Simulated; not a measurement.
CoPtO$_{2}$ in space group R-3m (No. 166; Co on 3b, Pt on 3a, O on 6c) is relaxed with r²SCAN in a plane-wave PAW code. What lattice parameters of the conventional cell result?

a = 2.821 Å, c = 17.800 Å.

Give the free coordinates with the occupied sites.

In one choice of origin and axes:

```csv
atom,site,symmetry,x,y,z
Co,3b,-3m,0.0000,0.0000,0.5000
Pt,3a,-3m,0.0000,0.0000,0.0000
O,6c,3m,0.0000,0.0000,0.1124
```

Is it a metal or does it have a gap at this level?

No gap at this level.

Symmetry was held in the r²SCAN relaxation. No spin polarisation was allowed. No Hubbard U is applied. Without spin polarisation and U, an open-shell compound can come out a false metal. Spin–orbit coupling is left out wherever it is not named.

Potentials: the earlier of the program's two PAW sets.
